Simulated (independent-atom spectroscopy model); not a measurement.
## Angle-resolved photoemission from 0.93 nm Al₂O₃ on SiC

Calculated: angle-resolved photoelectron peak ratio of a uniform film on a substrate, with effective attenuation lengths from TPP-2M inelastic mean free paths (nominal band gaps) corrected for elastic scattering by the single-scattering albedo, Dirac-Hartree-Slater cross sections, magic-angle geometry in the dipole approximation. Angles are from the surface normal. Film Al₂O₃ (3.65 g/cm³) on SiC (3.21 g/cm³), photon energy 5414.7 eV, peaks Al 1s (film) and Si 1s (substrate).

Attenuation lengths: 7.14 nm for the film peak in the film, 6.69 nm for the substrate peak in the film and 5.94 nm in the substrate.

The ratio is R = R∞·[1 − exp(−d/(L_f cos θ))]/exp(−d/(L_s cos θ)), with L_f and L_s the first two lengths and R∞ = 0.8166 the ratio of the bulk signals, which holds the third.

```
emission angle (°)  film/substrate ratio
                 0                 0.115
                10                 0.116
                20                 0.123
                30                 0.134
                40                 0.153
                45                 0.167
                50                 0.186
                55                 0.211
```
